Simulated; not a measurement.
Consider the following.

ZnGa₂Te₄:
```cif
data_Ga2Te4Zn
_chemical_formula_sum 'Zn1 Ga2 Te4'
_space_group_name_H-M_alt 'P 1'
_space_group_IT_number 1
_cell_length_a 7.31533
_cell_length_b 7.31533
_cell_length_c 7.31533
_cell_angle_alpha 131.429
_cell_angle_beta 131.429
_cell_angle_gamma 71.132
loop_
_space_group_symop_operation_xyz
  'x, y, z'
loop_
_atom_site_label
_atom_site_type_symbol
_atom_site_fract_x
_atom_site_fract_y
_atom_site_fract_z
_atom_site_occupancy
Zn1 Zn 0.00000 0.00000 0.00000 1
Ga1 Ga 0.50000 0.50000 0.00000 1
Ga2 Ga 0.25000 0.75000 0.50000 1
Te1 Te 0.39753 0.89437 0.02685 1
Te2 Te 0.10563 0.13249 0.50317 1
Te3 Te 0.86751 0.37068 0.97315 1
Te4 Te 0.62932 0.60247 0.49683 1
```

This is the r²SCAN-relaxed structure.

**Question.** All from plane-wave PAW r²SCAN, unless another level is named. Estimate the band gap.

**Answer.** 1.49 eV (indirect).

**Question.** Predict the formation energy from the elements (no fitted shifts).

**Answer.** -0.47 eV/atom.

**Question.** Next, the valence-band maximum?

**Answer.** at Γ.

**Question.** Next, the conduction-band minimum?

**Answer.** at M.

Space group I-4. The workflow started from a Materials Project entry (that database holds measured and hypothetical structures alike); the Crystallography Open Database copy checked does not list it. Its standing as an ambient phase is unchecked. The r²SCAN relaxation kept the symmetry of its start; whether a distortion lowers the energy is not shown. The references are the lowest solids computed at this level, not always the standard phases. Scalar-relativistic: spin–orbit coupling is off unless named, which matters more the heavier the elements.

Potentials: the later of the program's two PAW sets.
